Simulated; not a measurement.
# NaFeO2-type LiAcTe2

The computed numbers are results of PBEsol, scalar-relativistic (no spin polarisation) in a plane-wave PAW code at 600 eV, Γ-centred 6×6×6 mesh, 0.05 eV Gaussian smearing; PAW files: the program's generated set soft_2.

```cif
data_structure
_symmetry_space_group_name_H-M 'P 1'
_symmetry_Int_Tables_number 1
_cell_length_a 7.4916
_cell_length_b 7.4916
_cell_length_c 7.4916
_cell_angle_alpha 35.988
_cell_angle_beta 35.988
_cell_angle_gamma 35.988
_cell_volume 129.85
loop_
_atom_site_label
_atom_site_type_symbol
_atom_site_fract_x
_atom_site_fract_y
_atom_site_fract_z
_atom_site_occupancy
Li1 Li 0.50000 0.50000 0.50000 1
Ac1 Ac 0.00000 0.00000 0.00000 1
Te1 Te 0.24233 0.24233 0.24233 1
Te2 Te 0.75767 0.75767 0.75767 1
```

The start was a prototype's sites filled with these elements, not a measured cell.

The cell above was scaled in volume, and shape and atoms were relaxed at each volume within its symmetry. Energies are counted from the cell above.

The cell is relaxed to zero pressure at this level.

| V (Å³/atom) | ΔE (meV/atom) | P (GPa) | gap on the mesh (eV) |
| --- | --- | --- | --- |
| 31.17 | 5.1 | 1.35 | 0.86 |
| 31.81 | 1.2 | 0.61 | 0.96 |
| 32.46 | 0.0 | -0.03 | 1.05 |
| 33.11 | 1.3 | -0.61 | 1.13 |
| 33.76 | 4.8 | -1.11 | 1.22 |

(1) What do the points give for the equilibrium volume, the bulk modulus and its pressure derivative (third-order Birch–Murnaghan)?

Answer:

(1) V0 = 32.43 Å³/atom, B0 = 31 GPa, B0′ = 5.4.

B0·V0 = 30.6 GPa × 32.43 Å³ = 6.20 eV/atom sets the scale: near the minimum ΔE ≈ ½ B0 V0 x², with x = V/V0 − 1, and a pressure of 0.3 GPa squeezes the volume by about 1 %. At the ends of the curve: x = −3.9 % predicts 4.7 meV/atom and the run gives 5.1; x = +4.1 % predicts 5.2 meV/atom and the run gives 4.8. The lopsidedness is anharmonic: atoms resist being pushed together more than being pulled apart.

Semilocal functionals underestimate band gaps, commonly by a third or more. These numbers lack spin–orbit coupling.

Wall-clock times with 4 atoms in the input, where recorded: PBEsol fixed-volume relaxation (4 runs), 17 to 20 s each; PBEsol single point, 21 s. They ran on 4 threads of Arm Neoverse V1. Launch command: `dft run input.yaml --threads 4 --pin off --max-ram 4096MiB --backend cpu --events-out ev --progress --plain --runs-dir out`. The times give a sense of scale, and aren't a controlled comparison. The hosts were shared, so the times are rough. The program was a development build.
